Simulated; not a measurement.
Relaxed MgS (rock salt):

```
MgS
1.0
    0.00000     5.22972     5.22972
    2.61486     0.00000     2.61486
    2.61486     2.61486     0.00000
Mg S
2 2
Cartesian
  2.61486   2.61486   2.61486
  2.61486   5.22972   5.22972
  0.00000   0.00000   0.00000
  2.61486   2.61486   5.22972
```

The atoms are displaced by Q × the pattern below (from a DFPT mode at L = (0.5, 0.0, 0.0), largest move 1; Q in Å), at fixed cell. It is one choice among 2 degenerate patterns. (q is in reciprocal vectors of the primitive cell; the cell shown is doubled to hold the pattern.)

```tsv
atom	x	y	z
Mg1	-0.285	0.520	-0.805
Mg2	0.285	-0.520	0.805
```

Atoms not listed stay in place.

All values below come from PBE (plane waves to 420 eV, PAW, scalar-relativistic). k mesh 11×11×11 (Γ-centred), Fermi-Dirac smearing 0.05 eV. The energy includes the smearing's −TS. MgS was relaxed with its symmetry unable to fall. The relaxation of MgS began in P3_121 and ended in this group. The zero of ΔE is the undisplaced structure.

```json
[
 {"Q (Å)": "-0.2800", "ΔE (meV/cell)": "267.1"},
 {"Q (Å)": "-0.2333", "ΔE (meV/cell)": "withheld"},
 {"Q (Å)": "-0.1867", "ΔE (meV/cell)": "116.9"},
 {"Q (Å)": "-0.1400", "ΔE (meV/cell)": "65.4"},
 {"Q (Å)": "-0.0933", "ΔE (meV/cell)": "29.0"},
 {"Q (Å)": "-0.0467", "ΔE (meV/cell)": "7.2"},
 {"Q (Å)": "0.0000", "ΔE (meV/cell)": "0.0"},
 {"Q (Å)": "0.0467", "ΔE (meV/cell)": "7.2"},
 {"Q (Å)": "0.0933", "ΔE (meV/cell)": "29.0"},
 {"Q (Å)": "0.1400", "ΔE (meV/cell)": "65.4"},
 {"Q (Å)": "0.1867", "ΔE (meV/cell)": "116.9"},
 {"Q (Å)": "0.2333", "ΔE (meV/cell)": "withheld"},
 {"Q (Å)": "0.2800", "ΔE (meV/cell)": "267.1"}
]
```

**Question.** Fit an even polynomial form (powers 2, 4) to the given rows and predict ΔE at Q = -0.2333.

**Answer.** Least squares on the 11 given rows: ΔE = (3313)·Q² + (1199)·Q⁴, in meV/cell with Q in Å; root-mean-square residual 0.04 meV/cell. At -0.2333 the fit gives 183.9 meV/cell; the calculation gives 183.9 meV/cell, the same to the digits shown. The quadratic term alone would give 180.3 meV/cell.

(For displaced atoms, the force is minus the slope of the energy, and its curvature is a force constant, which sets phonon frequencies.)
